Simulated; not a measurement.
An O vacancy in bixbyite In2O3, 79 atoms, charge 0

All numbers below come from DFT, PBEsol, PAW, plane waves.

Command:

```sh
dft run in.yaml --threads 4 --pin off --max-ram 42750MiB --runs-dir r --events-out ev --progress --plain --backend cuda --devices 0, --max-vram 37GiB
```

The input less its lattice and atoms:

```yaml
crystal:
  symmetry: { detect: false }
kpoints:
  mp_grid: { grid: [1, 1, 1], shift: [0.25, 0.25, 0.25] }
hamiltonian:
  xc: pbesol
scf:
  occupations: { method: fermi_dirac, width: 0.01 }
relax:
  f_tol: 0.03
  max_steps: 80
  escape_saddle: false
  adjacent_minimum: "off"
output:
  forces: true
  eigenvalues: true
  populations: true
  write_density: true
  write_potential: true
  elf: true
  volumetric_format: npy
```

Start:

```xyz
79
Lattice="10.1614 0.0000 0.0000 0.0000 10.1614 0.0000 0.0000 0.0000 10.1614" Properties=species:S:1:pos:R:3 pbc="T T T"
In    2.5262    2.5548    2.5281
In    4.7723    0.0112    2.5536
In    0.3568   10.1304    7.6012
In    2.5392    4.7183   10.1508
In    7.6503    0.3516    0.0157
In   10.1424    2.5314    4.7319
In    0.0269    7.6025    0.3246
In    0.3746    5.0695    2.5444
In    2.5247    0.3417    5.0732
In    5.1193    2.5442    0.3220
In    5.4339    5.1084    2.5496
In    7.6344    5.4432    0.0092
In    2.5267    9.7920   10.1358
In    5.0766    2.5455    5.4311
In    5.4194    0.0154    7.6285
In    9.7937    0.0371    2.5152
In    7.5937    2.5361    2.5774
In    7.5916    4.7523    5.0962
In    2.5476    5.4168    5.0865
In   10.1501    7.6315    5.4310
In   10.1414    2.5380    9.8245
In    2.5152    7.6024    2.5447
In    5.1050    7.6458    4.7236
In    2.5279    2.5436    7.6161
In    4.7159    5.1113    7.6286
In    7.6531    7.6194    7.6357
In    2.5188    7.5861    7.6199
In    7.6134    7.5977    2.5619
In    7.6179    2.5430    7.6247
In    9.8199    5.0824    7.6401
In    7.6133    9.8012    5.0820
In    5.0821    7.6309    9.8150
O     3.9733    1.5485    3.8994
O     1.1157    1.5894    6.2580
O     3.8889    3.9958    1.5654
O     3.8564    6.1656    3.4933
O     6.2891    1.1355    1.5518
O     1.5609    3.8992    3.9316
O     3.4931    3.8783    6.2048
O     1.5552    6.2724    1.1066
O     1.1579    3.5438    1.2018
O     1.2267    1.1171    3.4823
O     3.5260    1.1788    1.1355
O     6.1937    6.6723    1.2088
O     3.9850    8.6172    1.2003
O     8.5674    8.9814    1.1184
O     6.6456    3.8951    1.0847
O     8.9898    1.1015    8.5910
O     6.6563    1.1846    6.2266
O     8.6073    1.1817    3.9140
O     3.8689    1.0934    6.6563
O     9.0197    3.4796    6.2681
O     9.0225    1.5773    1.2107
O     8.9506    3.9800    3.5388
O     8.9732    6.2064    1.5276
O     1.1514    8.6133    9.0001
O     1.1990    6.1952    6.6589
O     1.1853    3.9562    8.5739
O     1.1287    6.6208    3.8733
O     6.3144    9.0203    3.5506
O     1.2007    9.0961    1.5804
O     3.5137    8.9683    3.9796
O     1.5632    8.9886    6.2555
O     3.5284    6.2975    9.0511
O     3.9617    3.4947    8.9587
O     6.2126    1.5821    8.9918
O     1.6081    1.1925    9.0508
O     9.0491    6.6530    8.9589
O     8.9585    9.0282    6.6388
O     6.6442    8.9638    9.0410
O     6.2093    8.6192    6.2926
O     3.9425    6.6764    6.2615
O     9.0612    8.5785    3.9154
O     6.3077    6.1822    8.5740
O     6.2672    3.9693    6.6364
O     3.9217    9.0401    8.6097
O     8.5747    6.2721    6.2084
O     6.6522    6.3075    3.9596
O     8.6017    3.8993    9.0458
```

Steps:

```csv
step,energy less the first (eV),largest force component (eV/Å)
start,0.000,0.899
1,-0.561,0.480
2,-0.718,0.090
3,-0.727,0.067
4,-0.729,0.014
```

End:

```xyz
79
Lattice="10.1614 0.0000 0.0000 0.0000 10.1614 0.0000 0.0000 0.0000 10.1614" Properties=species:S:1:pos:R:3 pbc="T T T"
In    2.5279    2.5445    2.5351
In    4.7501   10.1495    2.5320
In    0.3521    0.0007    7.6268
In    2.5331    4.7479   10.1566
In    7.6339    0.3328   10.1499
In    0.0063    2.5332    4.7592
In    0.0037    7.6220    0.3450
In    0.3340    5.0848    2.5459
In    2.5488    0.3517    5.0853
In    5.0785    2.5352    0.3490
In    5.3630    5.1748    2.4622
In    7.6208    5.4170    0.0069
In    2.5471    9.8215   10.1613
In    5.0668    2.5238    5.4328
In    5.4303    0.0029    7.6211
In    9.8319   10.1453    2.5516
In    7.6752    2.4950    2.5121
In    7.6914    4.7878    5.1204
In    2.5260    5.4223    5.0862
In    0.0184    7.6388    5.4348
In    0.0084    2.5383    9.8170
In    2.5230    7.6415    2.5445
In    5.0694    7.6211    4.7468
In    2.5438    2.5426    7.6324
In    4.7380    5.0845    7.6073
In    7.6280    7.6299    7.6334
In    2.5414    7.6257    7.6238
In    7.6315    7.6129    2.5411
In    7.6330    2.5371    7.6143
In    9.8340    5.0942    7.6497
In    7.6216    9.8040    5.0855
In    5.0727    7.6301    9.7942
O     4.0223    1.6234    3.8498
O     1.1265    1.5681    6.2896
O     3.8730    3.9714    1.5636
O     3.8578    6.2244    3.5117
O     6.2940    1.1112    1.5687
O     1.5399    3.8852    3.9652
O     3.5045    3.8822    6.2010
O     1.5619    6.2834    1.1217
O     1.1056    3.5181    1.2067
O     1.2123    1.1171    3.5236
O     3.5189    1.2008    1.1225
O     6.1990    6.6726    1.1718
O     3.9620    8.5872    1.1948
O     8.5962    8.9570    1.1201
O     6.6361    3.8896    1.2334
O     8.9708    1.1188    8.5933
O     6.6579    1.2033    6.1898
O     8.5978    1.1941    3.9739
O     3.8909    1.1253    6.6419
O     9.0710    3.5256    6.3068
O     9.0688    1.5514    1.1973
O     8.9002    3.9552    3.5333
O     8.9539    6.1897    1.5784
O     1.1208    8.5944    8.9674
O     1.2024    6.2022    6.6596
O     1.2012    3.9638    8.6047
O     1.1111    6.6548    3.8870
O     6.2817    9.0020    3.5113
O     1.2015    9.0527    1.5676
O     3.5208    8.9902    3.9625
O     1.5818    8.9697    6.2022
O     3.5142    6.2832    9.0391
O     3.9808    3.5202    8.9607
O     6.2089    1.5825    8.9621
O     1.5780    1.2019    9.0499
O     9.0420    6.6477    8.9762
O     8.9676    9.0513    6.6570
O     6.6486    8.9637    9.0405
O     6.2014    8.5863    6.2796
O     3.9576    6.6495    6.2760
O     9.0437    8.5842    3.8880
O     6.2873    6.1786    8.5810
O     6.2798    3.9660    6.5312
O     3.8829    9.0560    8.5842
O     8.6143    6.3078    6.2138
O     6.6113    6.1753    3.9388
O     8.5749    3.8745    9.0633
```

The calculation finished and met its thresholds.

Time: 26 s of wall time on one NVIDIA H100 with 4 processor threads, on a host shared with other runs; peak host memory 1.5 GiB.

(1) How much energy did the relaxation gain, and which atom moved most?

## Answers

(1) 0.73 eV in 4 steps, from a start with small random displacements; atom 47 (O) moved 0.15 Å, the median atom 0.04 Å (drift of the whole cell removed).
